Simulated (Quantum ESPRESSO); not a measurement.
Field gradients of ScF3 from PBE PAW (JTH datasets; density from pw.x of a modified build of Quantum ESPRESSO, gradients reconstructed from it by a script). The input of pw.x:

```
&CONTROL
  calculation = 'scf'
  prefix = 'x'
  pseudo_dir = './pseudo'
  outdir = './out'
  tprnfor = .true.
/
&SYSTEM
  ibrav = 0
  nat = 4
  ntyp = 2
  ecutwfc = 45
  ecutrho = 180
  occupations = 'fixed'
  nbnd = 20
/
&ELECTRONS
  conv_thr = 1e-11
/
ATOMIC_SPECIES
Sc 44.956 Sc.GGA_PBE-JTH.UPF
F 18.998 F.GGA_PBE-JTH.UPF
CELL_PARAMETERS angstrom
    2.901457230806     1.675157113248     2.308994660000
   -2.901457230806     1.675157113248     2.308994660000
   -0.000000000000    -3.350314226497     2.308994660000
ATOMIC_POSITIONS crystal
Sc     0.000000000000     0.000000000000     0.000000000000
F      0.500000000000     1.000000000000     0.000000000000
F      0.000000000000     0.500000000000     1.000000000000
F      1.000000000000     0.000000000000     0.500000000000
K_POINTS automatic
6 6 6 0 0 0
```
The cell was made here from a computed Materials Project entry: strained by -2 % along the unique axis and by +1 % across it, atoms relaxed (PBE without dispersion, pw.x of Quantum ESPRESSO, symmetry kept). The parent is ScF3 in R32; whether this form has been observed was not checked. Stability against distortions was not tested. The run has no spin polarisation.

Vzz is the sum of three terms, each taken along its main axis: the smooth valence density, the ions (nucleus and frozen core) with the augmentation charges of all other spheres, and the all-electron minus smooth density in the atom's own sphere. The split hangs on the datasets.  Cores are frozen. Against all-electron runs on small test molecules, this scheme's |Vzz| missed by −11 % on Sc, −6 to +4 % (−29 % in KF) on F.

```tsv
site	smooth valence density	ions and other spheres	own sphere	Vzz (a.u.)
Sc (atom 1)	0.020	-0.020	(withheld)	(withheld)
F (atoms 2, 3, 4)	-0.466	0.597	(withheld)	(withheld)
```

### Question
Some entries are withheld; supply them.

### Answer

- Sc (atom 1), own sphere: 0.055
- Sc (atom 1), Vzz (a.u.): 0.056
- F (atoms 2, 3, 4), own sphere: 0.535
- F (atoms 2, 3, 4), Vzz (a.u.): 0.667
